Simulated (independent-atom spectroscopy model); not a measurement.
X-ray reflectivity of In₂O₃ / BN / TaN / Al₂O₃

Simulated: specular X-ray reflectivity by Parratt recursion with Névot-Croce roughness and Henke factors; no beam divergence or background; θ is the grazing angle of incidence, not 2θ. Photon energy 8047.8 eV; layers from the top.

```csv
layer,density (g/cm³),thickness (nm),roughness of its top (nm)
In₂O₃,6.94,39.8,0.3
BN,1.95,22.1,0.92
TaN,13.58,5.88,0.6
Al₂O₃,3.95,substrate,0.35
```

(θ (°), log₁₀ R): (0.060, -0.01), (0.070, -0.01), (0.080, -0.02), (0.090, -0.02), (0.100, -0.02), (0.110, -0.02), (0.120, -0.03), (0.130, -0.03), (0.140, -0.03), (0.150, -0.03), (0.160, -0.04), (0.170, -0.04), (0.180, -0.04), (0.190, -0.04), (0.200, -0.05), (0.210, -0.05), (0.220, -0.06), (0.230, -0.06), (0.240, -0.06), (0.250, -0.07), (0.260, -0.07), (0.270, -0.08), (0.280, -0.09), (0.290, -0.10), (0.300, -0.11), (0.310, -0.12), (0.320, -0.14), (0.330, -0.16), (0.340, -0.20), (0.350, -0.25), (0.360, -0.35), (0.370, -0.56), (0.380, -0.66), (0.390, -0.56), (0.400, -0.66), (0.410, -1.18), (0.420, -1.36), (0.430, -0.80), (0.440, -0.76), (0.450, -1.13), (0.460, -2.36), (0.470, -1.12), (0.480, -0.87), (0.490, -1.01), (0.500, -1.70), (0.510, -1.87), (0.520, -1.07), (0.530, -0.86), (0.540, -0.91), (0.550, -1.20), (0.560, -1.88), (0.570, -1.69), (0.580, -1.23), (0.590, -1.11), (0.600, -1.24), (0.610, -1.72), (0.620, -3.11), (0.630, -1.83), (0.640, -1.43), (0.650, -1.39)

The reflectivity stays below one half from 0.36° on. Away from its ends the grid shows 6 minima deeper than 0.02 in log₁₀ R, and log₁₀ R is -1.4 at 0.65°.
